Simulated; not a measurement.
CdSe:
```yaml
crystal:
  lattice:
    - [0.00000, 3.06665, 3.06665]
    - [3.06665, 0.00000, 3.06665]
    - [3.06665, 3.06665, 0.00000]
  atoms:
    - { symbol: Se, position: [0.75000, 0.75000, 0.75000] }
    - { symbol: Cd, position: [0.00000, 0.00000, 0.00000] }
```

This is the r²SCAN-relaxed structure.

All from DFT-r²SCAN with PAW potentials, unless another level is named. Predict the Bader charges.

Se -0.82, Cd +0.82 e.

Space group F-43m (zinc blende). The cell was relaxed with r²SCAN under the symmetry of its start.

Potentials: the later of the program's two PAW sets.
